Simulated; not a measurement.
# Zr2NO2 as a free-standing sheet: computed properties

Zr2NO2:
```xyz
5
Lattice="3.2481 0.0000 0.0000 -1.6240 2.8129 0.0000 0.0000 0.0000 36.0000" Properties=species:S:1:pos:R:3 pbc="T T F"
O      0.0000     1.8753    15.6866
Zr     1.6240     0.9376    16.6482
N      0.0000     0.0000    18.0000
Zr     0.0000     1.8753    19.3518
O      1.6240     0.9376    20.3134
```
The layer is periodic in x and y and isolated along z.

Method: DFT-r²SCAN+D4 with PAW potentials. Lattice and atoms are relaxed at this level; other levels are named.

Structure:

```json
{
  "In-plane lattice": "a = 3.248 Å",
  "distance_between_the_outermost_nuclei": "4.63 Å"
}
```

Electronic structure:

```json
{
 "electronic_character": "metallic",
 "work_function": "4.58 eV",
 "Gap with spin–orbit coupling": "none"
}
```

Charges:

```json
{
  "bader_charges": "O -1.33, Zr +2.32, N -1.97 e"
}
```

Space group P-3m1 (M2XT2 MXene (fcc sites)-type). The layer was typed in or built on a layer type; whether it exists free-standing was not checked. The r²SCAN+D4 relaxation kept the symmetry of its start; whether a distortion lowers the energy is not shown. The workflow began spin-polarised and lost its moments. Scalar-relativistic: spin–orbit coupling is off unless named, which matters more the heavier the elements.

Potentials: the later of the program's two PAW sets.
